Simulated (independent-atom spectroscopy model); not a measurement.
X-ray reflectivity of AlAs / TiO₂ / Cu / Si

Simulated: specular X-ray reflectivity by Parratt recursion with Névot-Croce roughness and Henke factors; no beam divergence or background; θ is the grazing angle of incidence, not 2θ. Photon energy 8047.8 eV; layers from the top.

```
layer  density (g/cm³)  thickness (nm)  roughness of its top (nm)
 AlAs             3.53            44.8                       0.16
 TiO₂             3.73            8.78                        0.7
   Cu              8.5            39.8                       0.71
   Si             2.33       substrate                       0.64
```

(θ (°), log₁₀ R): (0.060, -0.01), (0.070, -0.01), (0.080, -0.01), (0.090, -0.01), (0.100, -0.01), (0.110, -0.01), (0.120, -0.01), (0.130, -0.01), (0.140, -0.02), (0.150, -0.02), (0.160, -0.02), (0.170, -0.02), (0.180, -0.02), (0.190, -0.03), (0.200, -0.03), (0.210, -0.04), (0.220, -0.04), (0.230, -0.05), (0.240, -0.06), (0.250, -0.10), (0.260, -0.23), (0.270, -1.04), (0.280, -0.25), (0.290, -0.39), (0.300, -1.10), (0.310, -0.41), (0.320, -0.27), (0.330, -0.35), (0.340, -0.60), (0.350, -0.52), (0.360, -0.31), (0.370, -0.29), (0.380, -0.40), (0.390, -0.65), (0.400, -0.88), (0.410, -1.09), (0.420, -0.66), (0.430, -0.87), (0.440, -2.02), (0.450, -2.42)

The reflectivity stays below one half from 0.38° on. Away from its ends the grid shows 4 minima deeper than 0.02 in log₁₀ R, and log₁₀ R is -2.4 at 0.45°.
